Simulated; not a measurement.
ZrCoF$_{6}$ in space group R-3 (No. 148; Co on 3a, Zr on 3b, F on 18f) under volume change, the unnamed program at the r²SCAN level (PAW), shape and atoms relaxed at each volume.

```json
[
 {"V (Å³/atom)": "13.613", "E − E(relaxed) (meV/atom)": "…", "P (GPa)": "…", "gap on the k-mesh (eV)": "…"},
 {"V (Å³/atom)": "14.062", "E − E(relaxed) (meV/atom)": "1.5", "P (GPa)": "0.58", "gap on the k-mesh (eV)": "1.84"},
 {"V (Å³/atom)": "14.511", "E − E(relaxed) (meV/atom)": "…", "P (GPa)": "…", "gap on the k-mesh (eV)": "…"},
 {"V (Å³/atom)": "14.959", "E − E(relaxed) (meV/atom)": "0.0", "P (GPa)": "0.00", "gap on the k-mesh (eV)": "1.83"},
 {"V (Å³/atom)": "15.408", "E − E(relaxed) (meV/atom)": "0.3", "P (GPa)": "-0.19", "gap on the k-mesh (eV)": "1.82"},
 {"V (Å³/atom)": "15.857", "E − E(relaxed) (meV/atom)": "1.1", "P (GPa)": "-0.33", "gap on the k-mesh (eV)": "1.80"},
 {"V (Å³/atom)": "16.306", "E − E(relaxed) (meV/atom)": "2.3", "P (GPa)": "-0.52", "gap on the k-mesh (eV)": "1.78"}
]
```

What belongs in the gaps?


- 13.613, E − E(relaxed) (meV/atom): 3.8
- 13.613, P (GPa): 1.05
- 13.613, gap on the k-mesh (eV): 1.84
- 14.511, E − E(relaxed) (meV/atom): 0.4
- 14.511, P (GPa): 0.25
- 14.511, gap on the k-mesh (eV): 1.84

What does a third-order Birch–Murnaghan fit give for V₀, B₀ and B′?

V₀ = 14.96 Å³/atom, B₀ = 7.8 GPa, B′ = 7.3.

How does the gap respond to pressure near equilibrium?

dE_g/d ln V ≈ -0.4 eV, so dE_g/dP = −(dE_g/d ln V)/B₀ ≈ 48 meV/GPa (for the gap sampled on this mesh).

The workflow started from an entry of the Crystallography Open Database (COD), which files this formula under 2 space groups. Whether it is the stable phase at ambient conditions was not checked. The r²SCAN relaxation kept the symmetry of its start; whether a distortion lowers the energy is not shown. Spin order of the final state: ferromagnetic, the only order run, not a proven ground state. Other orbital occupations within this spin state were not tried. No Hubbard U is applied. Spin–orbit coupling is left out wherever it is not named.

Potentials: the later of the program's two PAW sets.
